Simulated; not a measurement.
KNbO3:
```xyz
5
Lattice="4.0265 0.0000 0.0000 0.0000 4.0265 0.0000 0.0000 0.0000 4.0265" Properties=species:S:1:pos:R:3 pbc="T T T"
K      0.0000     0.0000     0.0000
Nb     2.0132     2.0132     2.0132
O      0.0000     2.0132     2.0132
O      2.0132     0.0000     2.0132
O      2.0132     2.0132     0.0000
```

Relaxed with PBE. Special points in fractions of this cell's reciprocal vectors: Γ (0.000, 0.000, 0.000); X (0.000, 0.500, 0.000); M (0.500, 0.500, 0.000); R (0.500, 0.500, 0.500).

Q: List the band energies nearest the valence-band maximum at these points for DFT-PBE with spin–orbit coupling with PAW potentials.

A: In eV from the valence-band maximum; about four levels below and three above (degenerate sets whole), none deeper than 8.9 eV; points with the same levels are listed once.

| k | below | above |
|---|---|---|
| Γ | -0.63 -0.63 -0.63 -0.63 | 1.49 1.49 1.49 1.49 |
| X | -0.88 -0.88 -0.82 -0.82 | 1.63 1.63 4.03 4.03 |
| M | -1.39 -1.39 -0.04 -0.04 | 4.05 4.05 4.12 4.12 |
| R | 0.00 0.00 0.00 0.00 | 5.17 5.17 5.17 5.17 |

Space group Pm-3m (cubic perovskite). This is a known high-temperature phase of the composition, computed here at zero pressure and temperature. The PBE relaxation kept the symmetry of its start. At this level the phase is dynamically unstable (imaginary phonons). The run is not spin-polarised.

Potentials: the later of the program's two PAW sets.
